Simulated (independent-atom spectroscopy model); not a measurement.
Calculated: specular X-ray reflectivity by Parratt recursion with Névot-Croce roughness and Henke factors; no beam divergence or background; θ is the grazing angle of incidence, not 2θ. Photon energy 10000 eV (λ = 1.2398 Å).

Problem. A film of CdTe lies on SiC (density 3.21 g/cm³, roughness 0.93 nm). What thickness, density and surface roughness give this curve?

(θ (°), log₁₀ R): (0.070, -0.02), (0.090, -0.03), (0.110, -0.04), (0.130, -0.04), (0.150, -0.05), (0.170, -0.07), (0.190, -0.09), (0.210, -0.12), (0.230, -0.19), (0.250, -0.47), (0.270, -0.90), (0.290, -0.98), (0.310, -1.40), (0.330, -1.54), (0.350, -1.50), (0.370, -1.74), (0.390, -2.08), (0.410, -2.04), (0.430, -1.99), (0.450, -2.19), (0.470, -2.51), (0.490, -2.52), (0.510, -2.42), (0.530, -2.51), (0.550, -2.78), (0.570, -2.96), (0.590, -2.85), (0.610, -2.81), (0.630, -2.97), (0.650, -3.25), (0.670, -3.29), (0.690, -3.18), (0.710, -3.20), (0.730, -3.39), (0.750, -3.62), (0.770, -3.60), (0.790, -3.51), (0.810, -3.56), (0.830, -3.76), (0.850, -3.95), (0.870, -3.90), (0.890, -3.83), (0.910, -3.90), (0.930, -4.10), (0.950, -4.25), (0.970, -4.20), (0.990, -4.15), (1.010, -4.23), (1.030, -4.43), (1.050, -4.55), (1.070, -4.50), (1.090, -4.47), (1.110, -4.56), (1.130, -4.74), (1.150, -4.84), (1.170, -4.80), (1.190, -4.78), (1.210, -4.88), (1.230, -5.04), (1.250, -5.14)

Solution. The curve was made with thickness 35 nm, density 5.17 g/cm³ and roughness 0.7 nm. In a fit the fringe spacing fixes the thickness, the fringe contrast, and the critical angle where the film's is the higher one, the density, and the decay at high angle the roughness. Three successive clear minima on this grid, from 0.95° to 1.15°, give λ/(2Δsin θ) ≈ 36 nm without a refraction correction.
